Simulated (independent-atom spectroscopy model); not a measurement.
## Dy₂Ge₆Pd: ion backscattering

Material: Dy₂Ge₆Pd, density 7.859 g/cm³ (from a DFT-relaxed cell). Calculated for a thin film: kinematic factor at the mean atomic weight, Rutherford cross section in the laboratory frame with L'Ecuyer screening, area = atoms × cross section. Energy loss, isotope splitting and nuclear resonances are left out, resolution is ideal, and atoms about as light as the ion give no peak.

Conditions: 1.5 MeV ⁴He ions, scattering angle 120°.

```csv
energy (keV),assignment,relative intensity,kinematic factor,cross section (b/sr)
1271,Ge,71.1,0.8475,4.15
1340,Pd,24.4,0.8932,8.56
1393,Dy,100.0,0.9288,17.5
```

Task: How do the shares of the listed intensity compare with the atomic fractions?

Result: Dy: 51.1 % of the intensity, 22.2 % of the atoms; Ge: 36.4 % of the intensity, 66.7 % of the atoms; Pd: 12.5 % of the intensity, 11.1 % of the atoms. The Rutherford cross section grows roughly as Z².
